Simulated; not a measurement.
# fluorite-structured PaH₂

Method: PBE+U (U_eff = 3 eV on Pa 5f), scalar-relativistic; collinear spin; PAW, 420 eV, Γ-centred 6×6×6 mesh, 0.05 eV Gaussian smearing; PAW files: the program's generated set soft_2.

```
Pa H
1.0
     0.00000    2.68984    2.68984
     2.68984    0.00000    2.68984
     2.68984    2.68984    0.00000
Pa H
1 2
Cartesian
  0.0000 0.0000 0.0000
  1.3449 1.3449 1.3449
  4.0348 4.0348 4.0348
```

The cell came from substitution into a structure type; whether the compound takes it is for experiment to say.

Starting moments: Pa 0.9 μB on each such atom, all parallel.

The open shells were started in several ways at this geometry.

(1) Which starts reach the lowest state found, and how high do the others end?
- carried from the relaxation
- from atoms, symmetry kept, no search for lower states
- from atoms, default search
- from atoms, wider search

Answer:

(1) 
```tsv
start	above the lowest (meV/atom)	gap on the mesh (eV)	P (GPa)	largest spin moment (μB)	natural occupations	electrons by representation
carried from the relaxation	0.0	metal	0.0	0.81	Pa1 up: 0.01 0.01 0.05 0.05 0.06 0.06 0.96; Pa1 down: 0.00 0.00 0.00 0.05 0.05 0.05 0.06	1.0 in T2u
from atoms, symmetry kept, no search for lower states	234.4	metal	-1.7	0.82	Pa1 up: 0.05 0.05 0.05 0.07 0.35 0.35 0.35; Pa1 down: 0.00 0.00 0.00 0.04 0.04 0.04 0.06	1.0 in T2u
from atoms, default search	0.0	metal	0.0	0.81	Pa1 up: 0.01 0.01 0.05 0.05 0.06 0.06 0.96; Pa1 down: 0.00 0.00 0.00 0.05 0.05 0.05 0.06	1.0 in T2u
from atoms, wider search	0.0	metal	0.0	0.81	Pa1 up: 0.01 0.01 0.05 0.05 0.06 0.06 0.96; Pa1 down: 0.00 0.00 0.00 0.05 0.05 0.05 0.06	1.0 in T2u
```

3 of 4 starts end within 2 meV/atom of the lowest state.

Representations are the program's labels for the first open shell's part-filled spin channel, by the site's point group or the nearest higher one; shares under 0.25 are left out.

Of the lowest state: Open d and f shells can converge to several self-consistent states; each row is the one that its run reached. These numbers lack spin–orbit coupling. The order of the orbitals lowers the symmetry, along an axis that is one of several equivalent ones. Site moments are of spin, integrated over atomic spheres. A U this large suits insulating oxides and halides; in metallic or weakly ionic compounds it tends to overlocalise the f shell and to swell the cell, often by several per cent. Moments, order and f weight that it makes in a metal aren't predictions. The k-mesh is coarse, so small energy differences aren't converged.

Run times: 5 of the runs behind this (inputs of 3 atoms) took 2.6 to 23 s of wall time each (median 16 s), on 2 threads of Arm Neoverse V1. Launch command: `dft run input.yaml --threads 2 --pin off --max-ram 3072MiB --backend cpu --events-out ev --progress --plain --runs-dir out`. The hosts were shared with other jobs. The program was a development build.
